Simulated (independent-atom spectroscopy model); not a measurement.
## EuAl₂Ga₂: X-ray fluorescence

Material: EuAl₂Ga₂, density 5.733 g/cm³ (from a DFT-relaxed cell). Simulated primary fluorescence of a thick homogeneous sample (Sherman equation, xraylib cascade cross sections); no secondary enhancement or detector response. Only a fixed set of main lines is modelled (Kα, Kβ; from Sc Lℓ, Lη, Lα, Lβ1-4,6,15, Lγ1-3; from Gd Mα and Mβ, which are rough), and Siegbahn partners within 80 eV are merged at their weighted mean. Lines under 1 keV or 0.3 % are left out.

Input settings:

```yaml
task: "xrf"
elements: ["Eu", "Al", "Ga"]
counts: [1, 2, 2]
density: 5.733   # g/cm^3
photon_energy: 17.479   # keV
incidence_angle: 30   # deg
take_off_angle: 60   # deg
```

Conditions: 17.479 keV photons, incidence 30°, take-off 60° from the surface.

| energy (keV) | assignment | relative intensity | depth (μm) |
| --- | --- | --- | --- |
| 1.098 | Ga Lα1,2 | 0.39 | 0.94 |
| 5.177 | Eu Lℓ | 0.46 | 4.4 |
| 5.843 | Eu Lα1,2 | 14.0 | 5.6 |
| 6.438 | Eu Lβ4 | 1.8 | 6.6 |
| 6.457 | Eu Lβ1 | 10.1 | 6.6 |
| 6.571 | Eu Lβ3 | 2.7 | 6.8 |
| 6.844 | Eu Lβ2,15 | 3.1 | 7.2 |
| 7.484 | Eu Lγ1 | 1.4 | 5.4 |
| 7.784 | Eu Lγ2,3 | 0.77 | 4.9 |
| 9.243 | Ga Kα1,2 | 100.0 | 6.0 |
| 10.263 | Ga Kβ1,3 | 16.6 | 7.1 |

The depth is the 1/e sampling depth of each line in this geometry.

No peak is listed for Al: its lines are not excited, lie outside the range or fall under the cut.
